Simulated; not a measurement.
CsSbF₆ in space group R-3 (No. 148; Cs on 3b, Sb on 3a, F on 18f) under volume change, the unnamed program at the r²SCAN level (PAW), shape and atoms relaxed at each volume.

| V (Å³/atom) | E − E(relaxed) (meV/atom) | P (GPa) | gap on the k-mesh (eV) |
|---|---|---|---|
| 16.476 | 8.5 | 1.91 | 6.40 |
| 17.019 | 3.4 | 1.09 | 6.40 |
| 17.562 | 0.8 | 0.51 | 6.40 |
| 18.105 | 0.0 | 0.00 | 6.39 |
| 18.648 | 0.7 | -0.38 | 6.38 |
| 19.192 | 2.5 | -0.70 | 6.36 |
| 19.735 | 5.1 | -0.90 | 6.33 |

Q: What does a third-order Birch–Murnaghan fit give for V₀, B₀ and B′?

A: V₀ = 18.11 Å³/atom, B₀ = 14.5 GPa, B′ = 7.1.

The workflow started from a Materials Project entry (that database holds measured and hypothetical structures alike); the Crystallography Open Database files this formula in space group No. 148, but the cells were not matched. Its standing as an ambient phase is unchecked. The r²SCAN relaxation kept the symmetry of its start; its stability against distortions is not shown here. Spin–orbit coupling is left out wherever it is not named.

Potentials: the later of the program's two PAW sets.
